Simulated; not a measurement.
Os (hcp (Mg type)), relaxed and computed with several functionals (plane waves, PAW).

| functional | a (Å) | c (Å) | V (Å³/atom) |
|---|---|---|---|
| LDA | 2.716 | 4.290 | 13.70 |
| r²SCAN | 2.738 | 4.319 | 14.02 |
| PBE | 2.754 | 4.347 | 14.28 |
| r²SCAN+D4 | 2.734 | 4.312 | 13.96 |
| PBEsol | 2.729 | 4.310 | 13.89 |
| PBE+D3(BJ) | [?] | [?] | [?] |

Question: Fill in the missing entries.

Answer: 
- PBE+D3(BJ), a (Å): 2.736
- PBE+D3(BJ), c (Å): 4.323
- PBE+D3(BJ), V (Å³/atom): 14.01

All cells were relaxed under the symmetry of their starts (and spin orders); stability against distortions was not tested throughout. Rows with no word on spin ran without spin polarisation. Spin–orbit coupling is left out wherever it is not named.

Potentials: the earlier of the program's two PAW sets. The files were generated under PBE; for other functionals the program regenerates the frozen cores, and for LDA and PBEsol the local potential too.

The program is a plane-wave DFT code.
